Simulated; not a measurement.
**How far is this Ta2H from the hull?**

Method: DFT PBE, scalar-relativistic, plane waves, PAW. All cells share a 420 eV cutoff and Γ-centred k meshes spaced at most about 0.3 Å⁻¹ (about 0.25 or finer for metals, 2π included). No spin polarisation.

The zero of energy is the elements' standard structures at the same level (H₂ as a molecule); no fitted shifts are applied.

These are static total energies at zero pressure. These runs have no spin–orbit coupling, which can matter for Ta. With hydrogen, zero-point motion can shift formation energies by some tens of meV/atom.

The competitors are the elements and 2 reference phases of this chemical system (from databases or known types: Ta2H, TaH2), relaxed at the same level; other known phases may be missing.

The candidate was reached from: Mn2Ge type (P6_3/mmc).

```
CELL_PARAMETERS angstrom
3.05668 0.00000 0.00000
-1.52834 2.64716 0.00000
0.00000 0.00000 10.30665
ATOMIC_POSITIONS crystal
Ta 0.00000 0.00000 0.50000
Ta 0.00000 0.00000 0.00000
Ta 0.66667 0.33333 0.25000
Ta 0.33333 0.66667 0.75000
H 0.66667 0.33333 0.75000
H 0.33333 0.66667 0.25000
```

Question: Is it stable, and against what?

Answer: Not the lowest form: another structure of the same formula lies lower. Its formation energy is 0.214 eV/atom. The lowest competing phase at this composition is this:

| phase | space group | source | share of atoms | ΔE_f (eV/atom) |
| --- | --- | --- | --- | --- |
| Ta2H | C222 (No. 21) | Materials Project | 1.0000 | -0.158 |

The candidate lies 0.37 eV/atom above this phase. The candidate matches no cell in the subsets of the Crystallography Open Database and the Materials Project at hand. The margin is far too high for a likely synthesis.
